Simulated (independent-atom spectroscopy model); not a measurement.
Line intensities are computed for a thin foil, without absorption or detector efficiency. Only a fixed set of main lines is modelled (Kα, Kβ; from Sc Lℓ, Lη, Lα, Lβ1-4,6,15, Lγ1-3; from Gd Mα and Mβ, which are rough), and Siegbahn partners within 80 eV are merged at their weighted mean. Lines under 0.5 % are left out. Conditions: 200 keV beam, spectrum up to 40 keV.

Problem. Every element of the compound shows at least one peak. Which elements are present, and in what ratio?

```
energy (keV)  relative intensity
       1.482                 1.8
       1.542                0.69
       1.694                45.1
       1.752                19.3
       1.823                 2.7
       2.307               100.0
       2.464                 6.2
      13.375                27.9
      14.958                 4.3
```

In this model the signal per atom, relative to the largest, is 1.00 for the peak at 1.694, 0.887 for the peak at 2.307.

Solution. Rb₂S₅. Assignments: 1.482 Rb Lℓ, 1.542 Rb Lη, 1.694 Rb Lα1,2, 1.752 Rb Lβ1, 1.823 Rb Lβ3,4, 2.307 S Kα1,2, 2.464 S Kβ1,3, 13.375 Rb Kα1,2, 14.958 Rb Kβ1,3. Intensity over signal per atom gives Rb 45.1/1.00 ≈ 45, S 100.0/0.887 ≈ 110, in the ratio 2 : 5.
